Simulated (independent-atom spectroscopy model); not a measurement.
## ErB₁₂: calculated X-ray and electron spectroscopy data

Density 4.738 g/cm³ (from a DFT-relaxed cell); formula mass 297 g/mol; mass fractions Er 56.3 %, B 43.7 %.

**Photon attenuation.** Calculated by the mixture rule from the Elam, Ravel and Sieber tables (narrow beam).

```tsv
hν (keV)	μ/ρ (cm²/g)	half-value layer (mm)	photo (%)	coherent (%)	incoherent (%)
5	249.8	0.00586	98.4	1.6	0.0
8.84	153.1	0.00955	98.3	1.7	0.1
15	62.51	0.0234	97.5	2.3	0.2
17.48	41.85	0.0350	96.8	2.9	0.3
25.1	16.14	0.0906	94.5	4.8	0.7
40	4.761	0.307	89.1	8.4	2.6
59.54	7.887	0.185	95.7	2.7	1.6
80	3.714	0.394	93.2	3.6	3.3
102	2.002	0.731	89.8	4.4	5.9
150	0.7782	1.88	80.3	5.7	14.1
```

**Electron mean free paths.** Computed with TPP-2M (inelastic) and free-atom Dirac partial waves (elastic, transport); the effective attenuation length for overlayers is L = λ(1 − 0.738 ω) with albedo ω = λ/(λ + λ_tr). The TPP-2M gap parameter is set to 0, which shortens the paths if the solid is an insulator. Both formulas are extrapolated above 2 keV.

TPP-2M valence count per formula unit: 45; free-electron plasmon energy 24.4 eV.

```tsv
energy (eV)	inelastic λ (nm)	elastic (nm)	transport (nm)	albedo	attenuation length (nm)
200	0.676	0.349	1.81	0.272	0.540
453	1.11	0.629	4.35	0.204	0.946
500	1.19	0.676	4.76	0.200	1.02
700	1.51	0.872	6.82	0.182	1.31
958	1.91	1.11	9.78	0.163	1.68
1000	1.97	1.15	10.3	0.161	1.74
3000	4.70	2.72	42.3	0.100	4.36
5000	7.17	4.04	86.9	0.076	6.76
```

**Photoelectron survey.** Peak areas are calculated for a homogeneous solid (computed cross sections, dipole angular factors, TPP-2M paths, tabulated binding energies of the elements, no chemical shifts). The TPP-2M gap parameter is set to 0, which shortens the paths if the solid is an insulator. At this photon energy non-dipole terms are ignored and TPP-2M is extrapolated. Listed are full shells bound by more than 14 eV, with kinetic energy above 150 eV and area above 1 % of the strongest (a doublet is listed only if both partners pass the cuts on binding and kinetic energy, and then whole if its stronger partner passes 1 %); Auger lines and the 2s levels of N, O and F are left out, and shallow levels are bands in real solids.

Conditions: photon energy 2984.3 eV, 54.7° between source and analyser.

| binding energy (eV) | assignment | relative intensity |
| --- | --- | --- |
| 24.7 | Er 5p3/2 | 2.9 |
| 31.4 | Er 5p1/2 | 1.5 |
| 50.6 | Er 5s | 1.6 |
| 167.6 | Er 4d | 41.6 |
| 188.0 | B 1s | 12.1 |
| 320.2 | Er 4p3/2 | 20.9 |
| 366.2 | Er 4p1/2 | 10.5 |
| 449.8 | Er 4s | 8.5 |
| 1409.0 | Er 3d5/2 | 100.0 |
| 1453.0 | Er 3d3/2 | 69.9 |
| 1812.0 | Er 3p3/2 | 48.1 |
| 2006.0 | Er 3p1/2 | 19.7 |
| 2206.0 | Er 3s | 11.4 |

**X-ray optical constants.** With n = 1 − δ + iβ, δ and β are computed by summing Henke factors over the formula unit; they are rough near edges. The attenuation length counts photoabsorption alone, and no critical angle is given where β exceeds 0.3 δ.

```
hν (eV)          δ          β  attenuation length (μm)  critical angle (°)
   60.9  8.167e-02  2.887e-02                   0.0561                   –
   65.6  7.079e-02  2.415e-02                   0.0623                   –
  91.84  3.661e-02  1.156e-02                   0.0930                   –
 1486.7  2.788e-04  1.179e-04                    0.563                   –
 2984.3  9.172e-05  1.396e-05                     2.37               0.776
 5414.7  2.797e-05  1.746e-06                     10.4               0.429
 6403.8  1.984e-05  9.627e-07                     16.0               0.361
 8047.8  1.213e-05  4.243e-07                     28.9               0.282
  11700  6.095e-06  4.707e-07                     17.9               0.200
12398.4  5.454e-06  3.835e-07                     20.7               0.189
  13000  4.976e-06  3.240e-07                     23.4               0.181
```

The total electron density is 1.23 per Å³.
